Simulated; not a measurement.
CsCl (rock salt, Fm-3m), DFT-PBE with PAW potentials, all energies at zero smearing, with the estimated change up to a 700 eV cutoff added, with one set of potentials and settings (totals compare only within such a set). Cell of 2 atoms (1 Cs, 1 Cl): -6754.229 eV.

```
element                reference phase  E (eV/atom)
-------  -----------------------------  -----------
Cs       P6_3/mmc, 2 atoms in the cell   -5670.7673
Cl           Cmce, 4 atoms in the cell   -1079.4982
```

Formation energy per atom, worked out: (-6754.229 − 1×(-5670.7673) − 1×(-1079.4982))/2 = -1.982 eV/atom (-191 kJ per mol of atoms), at 0 K, without zero-point energy or fitted corrections.

The first step of the workflow began from a Materials Project structure, measured or hypothetical; the Crystallography Open Database files this formula in space group No. 225, but the cells were not matched. It is not the phase usual at ambient conditions (space group No. 221). Symmetry was held in the PBE relaxation; its stability against distortions is not shown here. The references are the lowest solids computed at this level, not always the standard phases (solids in place of the gases). Spin–orbit coupling is left out wherever it is not named.

Potentials: the later of the program's two PAW sets.
